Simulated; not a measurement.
TiCdO3 (space group R-3)

```yaml
crystal:
  lattice:
    - [2.59070, 1.49574, 4.86991]
    - [-2.59070, 1.49574, 4.86991]
    - [0.00000, -2.99149, 4.86991]
  atoms:
    - { symbol: Ti, position: [0.85043, 0.85043, 0.85043] }
    - { symbol: Ti, position: [0.14957, 0.14957, 0.14957] }
    - { symbol: Cd, position: [0.63673, 0.63673, 0.63673] }
    - { symbol: Cd, position: [0.36327, 0.36327, 0.36327] }
    - { symbol: O, position: [0.80193, 0.43820, 0.03650] }
    - { symbol: O, position: [0.19807, 0.56180, 0.96350] }
    - { symbol: O, position: [0.03650, 0.80193, 0.43820] }
    - { symbol: O, position: [0.96350, 0.19807, 0.56180] }
    - { symbol: O, position: [0.43820, 0.03650, 0.80193] }
    - { symbol: O, position: [0.56180, 0.96350, 0.19807] }
```

The slice is a (1 -1 0 2) plane (indices of the conventional cell) through the point (0.150, 0.150, 0.150) (fractional), spanned by u = [1 0 -1] and v = [010] in vectors of this cell: u (5.18 Å) and v (5.72 Å, at 90° to u). It covers one period; positions are fractions (u, v).

Level of theory: LDA (plane waves to 420 eV, PAW, scalar-relativistic). k mesh 8×8×8. These are valence fields of a PAW run, semicore shells included where kept as valence: close to a nucleus they are smooth pseudo fields. TiCdO3 is run without spin polarisation. TiCdO3 was relaxed with its symmetry unable to fall.

Three fields on this plane, each scaled to ten steps between its own extremes (0 low, 9 high; the total valence density on a logarithmic scale, the potential cut 8 eV below its top; x marks points blanked near nuclei; v = 0 in the bottom row):

Map A
```
|xxxxx000xxxx6677778775300xxxx|
|xxxxx0xxxxxxx567778876400xxxx|
|xxxx00xxxxxxxx677888765100xxx|
|xxx00xxxxxxxxx6788888753000xx|
|00000xxxxxxxxx678888865420000|
|000234xxxxxxxx68888876xxx2100|
|334566xxxxxxx57888887xxxxx433|
|6677887xxxxxx67778887xxxxx566|
|888999886x565666677775xxxx778|
|99999998776544334566775xx7889|
|99999999865300000035667888999|
|99999998752000000002577889999|
|9999998752000xxxx000357899999|
|999999864000xxxxxx00046899999|
|99999876200xxxxxxxx0025789999|
|99988875100xxxxxxxx0015788999|
|88777765100xxxxxxxx0014788888|
|77654664200xxxxxxxx0015788888|
|74xxxx54200xxxxxxxx0025788888|
|6xxxxxx53000xxxxxx00046789987|
|5xxxxxx543000xxxx000357899987|
|5xxxxxx5653000000003578899987|
|5xxxxxx6775420000245678888886|
|43xxxx67887654444566677888765|
|22234568888777677776677776543|
|00013578898888888877776654200|
|00000357899988899877766530000|
|xxx000467899999999887653000xx|
|xxxx0025788999999998764200xxx|
|xxxxx00468888888999876400xxxx|
|xxxxx00357788888888876300xxxx|
|xxxxx00246667888888875300xxxx|
```

Map B
```
|xxxxx248xxxx9741000000001xxxx|
|xxxxx3xxxxxxx963000001101xxxx|
|xxxx25xxxxxxxx841001233212xxx|
|xxx23xxxxxxxxx8410024676422xx|
|21114xxxxxxxxx841013689985311|
|000269xxxxxxxx73001479xxx9631|
|100269xxxxxxx96200258xxxxx963|
|1001589xxxxxx63100258xxxxx985|
|200136899x985310001489xxxx985|
|10001346664311000013689xx9874|
|10000012221101111101368998752|
|00000000000123333210135666421|
|0000000001134xxxx421012333200|
|000000000134xxxxxx42101111000|
|00111110123xxxxxxxx4210000000|
|12344321124xxxxxxxx4210000000|
|35677641124xxxxxxxx4310000001|
|57999863113xxxxxxxx4210000013|
|79xxxx85113xxxxxxxx3210000025|
|9xxxxxx72124xxxxxx42100000136|
|9xxxxxx841124xxxx321111000136|
|9xxxxxx8521123332111122100036|
|8xxxxxx8521111111112454310025|
|79xxxx97420001111245776420014|
|46899875310000012468888631002|
|12345543100000013578998631000|
|22111111000000024678998620011|
|xxx200000000000135788874112xx|
|xxxx2000000000002467764212xxx|
|xxxxx10122321000124554211xxxx|
|xxxxx11256654200011221002xxxx|
|xxxxx22589987420000110002xxxx|
```

Map C
```
|xxxxx778xxxx7543211122346xxxx|
|xxxxx8xxxxxxx753211123346xxxx|
|xxxx88xxxxxxxx642212334567xxx|
|xxx77xxxxxxxxx6432234556677xx|
|66556xxxxxxxxx643233567777766|
|444467xxxxxxxx64323457xxx7765|
|333356xxxxxxx75432356xxxxx764|
|3222456xxxxxx64333356xxxxx754|
|211124567x776543334567xxxx654|
|21011234555555444344567xx6543|
|10000123344555665544556665432|
|00000012234678888755445544321|
|0000001124579xxxx976444333211|
|111111123579xxxxxx97543221111|
|12222223468xxxxxxxx8642211111|
|23344333469xxxxxxxx9642110112|
|44555554579xxxxxxxx9742100123|
|56777765579xxxxxxxx9642101124|
|67xxxx76568xxxxxxxx8642111234|
|7xxxxxx76679xxxxxx97532111235|
|7xxxxxx765579xxxx975432211245|
|7xxxxxx7544567887665443222245|
|7xxxxxx6543345555555544332345|
|67xxxx75432223344455555433335|
|56777654321111234456665543334|
|56666543210001123456666544345|
|77665432110000123456666554556|
|xxx754321100001234556655556xx|
|xxxx6432211110112344555557xxx|
|xxxxx54333322111223444446xxxx|
|xxxxx65444443221122333346xxxx|
|xxxxx76666665432111222346xxxx|
```

### Question
Assign the maps to these fields: electron localisation function (ELF); valence electron density; electrostatic potential energy of an electron, from the cell's mean.

### Answer
A is the electrostatic potential energy of an electron, from the cell's mean; B is the electron localisation function (ELF); C is the valence electron density.
